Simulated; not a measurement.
According to DFT-r²SCAN with PAW potentials, CoPdO$_{2}$ in the trigonal phase (R-3m; Pd on 3a, Co on 3b, O on 6c) relaxes to a = 2.826 Å, c = 17.754 Å. Pd has 2 nearest neighbours from 2.00 Å (linear); Co has 6 nearest neighbours from 1.89 Å (octahedral); O has 4 nearest neighbours from 1.89 Å (tetrahedral). Its formation energy from the elements is -1.05 eV/atom, with no fitted shifts.

Electronic character: metallic (no gap). The magnetic state found is non-magnetic (starting moments vanished).

The cell was relaxed with r²SCAN under the symmetry of its start. The workflow began spin-polarised and lost its moments. No Hubbard U is applied. The compound may be a true metal, but semilocal functionals without U, or a wrong spin order, can also close a gap. The references are the lowest solids computed at this level, not always the standard phases (solids in place of the gases). Spin–orbit coupling is left out wherever it is not named.

Potentials: the later of the program's two PAW sets.
